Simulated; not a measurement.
LaSF:
```
LaSF
1.0
    4.05480     0.00000     0.00000
    0.00000     4.05480     0.00000
    0.00000     0.00000     6.97155
La S F
2 2 2
Direct
  0.00000   0.50000   0.77002
  0.50000   0.00000   0.22998
  0.50000   0.00000   0.65163
  0.00000   0.50000   0.34837
  0.50000   0.50000   0.00000
  0.00000   0.00000   0.00000
```

Relaxed with r²SCAN. Special points in fractions of this cell's reciprocal vectors: Γ (0.000, 0.000, 0.000); X (0.000, 0.500, 0.000); M (0.500, 0.500, 0.000); Z (0.000, 0.000, 0.500); R (0.000, 0.500, 0.500); A (0.500, 0.500, 0.500).

List the band energies nearest the valence-band maximum at these points for r²SCAN (plane waves, PAW).

In eV from the valence-band maximum; about four levels below and three above (degenerate sets whole), none deeper than 8.9 eV; points with the same levels are listed once.

```json
[
 {"k": "Γ", "below": "-1.28 -1.28 -0.08 -0.08 0.00", "above": "1.87 3.17 3.70 3.71 3.71"},
 {"k": "X", "below": "-1.65 -1.65 -0.94 -0.94", "above": "3.59 3.59 3.86 3.86 3.87 3.87"},
 {"k": "M", "below": "-1.23 -1.23 -0.53 -0.53", "above": "3.58 3.58 3.78 3.78"},
 {"k": "Z", "below": "-1.17 -1.17 -0.65 -0.17 -0.17", "above": "2.42 2.59 3.71 3.71 3.71"},
 {"k": "R", "below": "-1.59 -1.59 -0.89 -0.89", "above": "3.58 3.58 3.84 3.84"},
 {"k": "A", "below": "-1.07 -1.07 -0.51 -0.51", "above": "3.60 3.60 3.73 3.73"}
]
```

Space group P4/nmm. The workflow started from a Materials Project entry (that database holds measured and hypothetical structures alike); the Crystallography Open Database files this formula in space group No. 129, but the cells were not matched. Whether it is the stable phase at ambient conditions was not checked. Symmetry was held in the r²SCAN relaxation; whether a distortion lowers the energy is not shown. Scalar-relativistic: spin–orbit coupling is off unless named, which matters more the heavier the elements.

Potentials: the earlier of the program's two PAW sets.
